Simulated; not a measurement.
According to DFT-PBEsol with PAW potentials, Li in the 9R (Sm type) structure (R-3m) relaxes to a = 3.056 Å, c = 22.499 Å. Li on 6c has 12 nearest neighbours from 3.06 Å (anticuboctahedral); Li on 3a has 12 nearest neighbours from 3.06 Å (cuboctahedral).

Electronic character: metallic (no gap).

The bulk modulus is 13.6 GPa. The relaxed-ion elastic constants in GPa are C11 = 21.6, C12 = 12.6, C13 = 6.5, C14 = 1.4, C33 = 28.2, C44 = 4.9. The elastic constants imply a Debye temperature near 376 K. The highest mode at Γ lies at 282 cm⁻¹.

The first step of the workflow began from a Materials Project structure, measured or hypothetical; the Crystallography Open Database files this formula in space group No. 166, but the cells were not matched. It is not the phase usual at ambient conditions (space group No. 229). The PBEsol relaxation kept the symmetry of its start; its stability against distortions is not shown here. As this level gives no gap, shear constants depend on the k-mesh and smearing (Fermi–Dirac, 0.1 eV here). As this level gives no gap, phonon frequencies hold no LO–TO term and depend on the k-mesh and smearing (Fermi–Dirac, 0.1 eV here). Axis ratios of metals converge slowly with the k-mesh, so a and c are less sure than the volume.

Potentials: the earlier of the program's two PAW sets. The files were generated under PBE; for other functionals the program regenerates the frozen cores, and for LDA and PBEsol the local potential too.
